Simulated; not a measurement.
ScN4Si2:
```yaml
crystal:
  lattice:
    - [2.98685, 0.00000, 0.00000]
    - [-1.49342, 2.58668, 0.00000]
    - [0.00000, 0.00000, 40.00000]
  atoms:
    - { symbol: N, position: [0.33333, 0.66667, 0.41171] }
    - { symbol: Si, position: [0.66667, 0.33333, 0.42409] }
    - { symbol: N, position: [0.66667, 0.33333, 0.46801] }
    - { symbol: Sc, position: [0.00000, 0.00000, 0.50000] }
    - { symbol: N, position: [0.33333, 0.66667, 0.53199] }
    - { symbol: Si, position: [0.33333, 0.66667, 0.57591] }
    - { symbol: N, position: [0.66667, 0.33333, 0.58829] }
```
Free-standing layer in the xy plane with vacuum along z and no interaction between images.

In-plane strain on the PBE-relaxed layer, atoms relaxed; PBE in a plane-wave PAW code. Strained cells keep their symmetry and size, so buckling under compression is not allowed; words on stability below refer to the unstrained layer.

| strain x / y (%) | ΔE (meV/atom) | tension xx (N/m) | tension yy (N/m) | thickness (Å) | work function (eV) |
|---|---|---|---|---|---|
| -4 / -4 | 61.9 | -24.43 | -24.43 | 7.22 | 6.95 |
| -2 / -2 | 14.8 | -11.21 | -11.21 | 7.14 | 6.94 |
| -1 / 0 | 1.4 | -4.03 | -1.25 | 7.08 | 6.94 |
| 0 / 0 | 0.0 | 0.00 | 0.00 | 7.06 | 6.95 |
| 1 / 0 | 1.3 | 3.71 | 1.25 | 7.04 | 6.95 |
| 2 / 2 | (withheld) | (withheld) | (withheld) | (withheld) | (withheld) |
| 4 / 4 | (withheld) | (withheld) | (withheld) | (withheld) | (withheld) |

Question: What belongs in the gaps?

Answer: 
- 2 / 2, ΔE (meV/atom): 13.2
- 2 / 2, tension xx (N/m): 8.99
- 2 / 2, tension yy (N/m): 8.99
- 2 / 2, thickness (Å): 6.99
- 2 / 2, work function (eV): 6.89
- 4 / 4, ΔE (meV/atom): 48.7
- 4 / 4, tension xx (N/m): 15.66
- 4 / 4, tension yy (N/m): 15.66
- 4 / 4, thickness (Å): 6.90
- 4 / 4, work function (eV): 6.76

Space group P-3m1 (MA2Z4 (octahedral core, outer Z over the far inner Z)-type). The layer was typed in or built on a layer type; whether it exists free-standing was not checked. The cell was relaxed with PBE under the symmetry of its start; its stability against distortions is not shown here. The workflow began spin-polarised and lost its moments. The results are for the non-magnetic state; antiferromagnetic order between neighbouring cells was not tried.

Potentials: the later of the program's two PAW sets.
